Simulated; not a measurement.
## SrCl₂O₄, one structure, two calculations

Cell: an entry of the Crystallography Open Database (COD), its atoms then relaxed with PBE in this cell.

Space group Ccce:1 (No. 68); a = 5.9799, b = 12.7519, c = 5.9787 Å.

| site | Wyckoff | site symmetry | x | y | z |
| --- | --- | --- | --- | --- | --- |
| Sr | 4b | 222 | 0.5000 | 0.0000 | 0.0000 |
| Cl | 8f | .2. | 0.5000 | 0.3273 | 0.0000 |
| O | 16i | 1 | 0.8436 | 0.8970 | 0.8457 |

One atom of each set is listed; the run and its k-mesh use a cell of 14 atoms with edges of 7.04, 7.04, 5.98 Å.

First run. Computed with an electronic-structure code: DFT, PBE, plane waves and PAW, scalar-relativistic, 420 eV cutoff, Γ-centred 6×6×5 k-points, Fermi–Dirac smearing 0.05 eV.

```json
{"site": "Sr", "V_zz (10²¹ V/m²)": "3.69", "η": "0.20"}
{"site": "Cl", "V_zz (10²¹ V/m²)": "-54.7", "η": "0.46"}
{"site": "O", "V_zz (10²¹ V/m²)": "22.9", "η": "0.36"}
```

Second run. The same atoms and settings, except that spin–orbit coupling is included (fully relativistic PAW files).

(1) Given the first result, estimate the second.

Answers

(1) 

```tsv
site	V_zz	η	change of V_zz
Sr	3.69	0.20	0.00
Cl	-54.7	0.46	0.00
O	22.9	0.36	0.00
```

No V_zz moves by more than 0.01.

Of two timed runs behind this (inputs of 14 atoms), the shorter needed 2.8 min of wall time and the longer 6.7 min, on one thread of Arm Neoverse V2. Launch command: `dft run input.yaml --threads 1 --pin off --max-ram 3072MiB --backend cpu --events-out ev --progress --plain --runs-dir out`. The hosts were shared with other jobs. The program was a development build.
